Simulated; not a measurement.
**What DFT gives for CsC**

```
Cs C
1.0
     0.00000    3.01061    3.01061
     3.01061    0.00000    3.01061
     3.01061    3.01061    0.00000
Cs C
1 1
Direct
  0.00000 0.00000 0.00000
  0.50000 0.50000 0.50000
```

Level: PBE, no spin polarisation; 420 eV; 10×10×10 Γ-centred mesh; fermi-dirac occupations (width 0.0223 eV); the program, fixed geometry.

(1) What does the stress say?

(2) What is the formation energy?

(3) Is there a gap?

(4) What do density and ELF say about some of the short contacts?

Origin: a known structure type with other elements, at an estimated volume, so it need not be a known compound. Caveats: many states at the Fermi level without spin polarisation, so a magnetic state may lie lower; the Fermi level lies in a narrow band between gaps, which spin or distortion may split.

## Answers

(1) The pressure is 0.8 GPa (compression positive), so with the atoms held at these fractions the cell would first expand.

(2) 2.83 eV an atom against the elements' usual phases (free molecules for gases, crystals otherwise, with no correction for O₂ or N₂), so at this geometry it isn't bound against them. Relaxing would lower it.

(3) It is a metal, with about 3.4 states/eV a cell as the mean within 0.25 eV of the Fermi level, mostly C p (90 %).

(4) Cs–C at 3.01 Å: least valence density 0.16 e/Å³ and ELF 0.18 there. Both are smooth PAW fields, read partly inside the augmentation spheres.

Time and hardware: the run behind this (2 atoms in its input) took 9.6 s on one thread (processor not recorded). The program was a development build.
